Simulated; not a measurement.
Relaxed-ion elastic tensor of AgW (rock salt, Fm-3m) in GPa (Voigt order), DFT-PBEsol with PAW potentials; density 13.26 g/cm³, 18.26 Å³ per atom.

```
  406   57.7   57.7    0.0    0.0    0.0
 57.7    406   57.7    0.0    0.0    0.0
 57.7   57.7    406    0.0    0.0    0.0
  0.0    0.0    0.0  -18.9    0.0    0.0
  0.0    0.0    0.0    0.0  -18.9    0.0
  0.0    0.0    0.0    0.0    0.0  -18.9
```

**Question.** Is the crystal mechanically stable?

**Answer.** No: the smallest eigenvalue of C is -18.9 GPa.

The start of the workflow was typed in or built on a structure type; neither database checked (COD, Materials Project) lists it. Its standing as an ambient phase is unchecked. The cell was relaxed with PBEsol under the symmetry of its start. At this level the phase is mechanically unstable. No spin polarisation was allowed. Its formation energy is positive at this level, so the cell may be metastable or incomplete. As this level gives no gap, shear constants depend on the k-mesh and smearing (Fermi–Dirac, 0.1 eV here). Spin–orbit coupling is left out wherever it is not named.

Potentials: the earlier of the program's two PAW sets. The files were generated under PBE; for other functionals the program regenerates the frozen cores, and for LDA and PBEsol the local potential too.
